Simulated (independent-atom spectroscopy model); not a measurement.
**Angle-resolved photoemission from 4 nm TiSi₂ on SiC**

Model calculation of the angle-resolved photoelectron peak ratio of a uniform film on a substrate, with effective attenuation lengths from TPP-2M inelastic mean free paths (nominal band gaps) corrected for elastic scattering by the single-scattering albedo, Dirac-Hartree-Slater cross sections, magic-angle geometry in the dipole approximation. Angles are from the surface normal. Film TiSi₂ (3.56 g/cm³) on SiC (3.21 g/cm³), photon energy 1486.7 eV, peaks Ti 2p3/2 (film) and C 1s (substrate).

Attenuation lengths: 1.93 nm for the film peak in the film, 2.20 nm for the substrate peak in the film and 2.32 nm in the substrate.

The ratio is R = R∞·[1 − exp(−d/(L_f cos θ))]/exp(−d/(L_s cos θ)), with L_f and L_s the first two lengths and R∞ = 1.829 the ratio of the bulk signals, which holds the third.

```tsv
emission angle (°)	film/substrate ratio
0	9.82
10	10.1
20	11.2
30	13.5
40	18.3
45	22.6
50	29.6
55	42.2
```
